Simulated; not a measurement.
WC-type RaS

Computed with an electronic-structure code (plane waves, PAW, 600 eV cutoff): PBEsol, scalar-relativistic, no spin polarisation, Γ-centred 6×6×6 mesh, 0.05 eV Gaussian smearing; PAW files: the program's generated set soft_2.

```cif
data_structure
_symmetry_space_group_name_H-M 'P-6m2'
_symmetry_Int_Tables_number 187
_cell_length_a 4.4136
_cell_length_b 4.4136
_cell_length_c 4.0266
_cell_angle_alpha 90.000
_cell_angle_beta 90.000
_cell_angle_gamma 120.000
_cell_volume 67.93
loop_
_atom_site_label
_atom_site_type_symbol
_atom_site_symmetry_multiplicity
_atom_site_Wyckoff_symbol
_atom_site_fract_x
_atom_site_fract_y
_atom_site_fract_z
_atom_site_occupancy
Ra1 Ra 1 a 0.00000 0.00000 0.00000 1
S1 S 1 f 0.66667 0.33333 0.50000 1
```

This is a trial structure: the heavier alkaline earths' oxides and chalcogenides take the rock-salt structure.

The cell above was scaled in volume, and shape and atoms were relaxed at each volume within its symmetry. Energies are counted from the cell above.

Cell and atoms are those of this level's equilibrium.

| V (Å³/atom) | ΔE (meV/atom) | P (GPa) | gap on the mesh (eV) |
| --- | --- | --- | --- |
| 32.61 | 7.3 | 1.8 | 1.86 |
| 33.29 | 1.8 | 0.9 | 1.88 |
| 33.96 | 0.0 | 0.0 | 1.89 |
| 34.64 | 1.6 | -0.7 | 1.90 |
| 35.32 | ? | ? | ? |

Q: Fill in the withheld row.

A: ΔE (meV/atom): 6.2, P (GPa): -1.4, gap on the mesh (eV): 1.89.

Q: What do the points give for the equilibrium volume, the bulk modulus and its pressure derivative (third-order Birch–Murnaghan)?

A: V0 = 33.98 Å³/atom, B0 = 40 GPa, B0′ = 4.0.

B0·V0 = 39.6 GPa × 33.98 Å³ = 8.39 eV/atom sets the scale: near the minimum ΔE ≈ ½ B0 V0 x², with x = V/V0 − 1, and a pressure of 0.4 GPa squeezes the volume by about 1 %. At the ends of the curve: x = −4.0 % predicts 6.8 meV/atom and the run gives 7.3; x = +4.0 % predicts 6.6 meV/atom and the run gives 6.2. The curve is steeper than the parabola on the compressed side and flatter on the expanded side: the bulk modulus rises with pressure.

Semilocal functionals underestimate band gaps, commonly by a third or more. For elements this heavy, spin–orbit coupling would shift levels and gaps; it isn't included here.

Wall time of the runs with 2 atoms in the input, where recorded: PBEsol fixed-volume relaxation (4 runs), 3 to 4.4 s each; PBEsol single point, 7.8 s. They ran on 4 threads of Arm Neoverse V2. Launch command: `dft run input.yaml --threads 4 --pin off --max-ram 4096MiB --backend cpu --events-out ev --progress --plain --runs-dir out`. The times give a sense of scale, and aren't a controlled comparison. The hosts were shared with other jobs. The program was a development build.
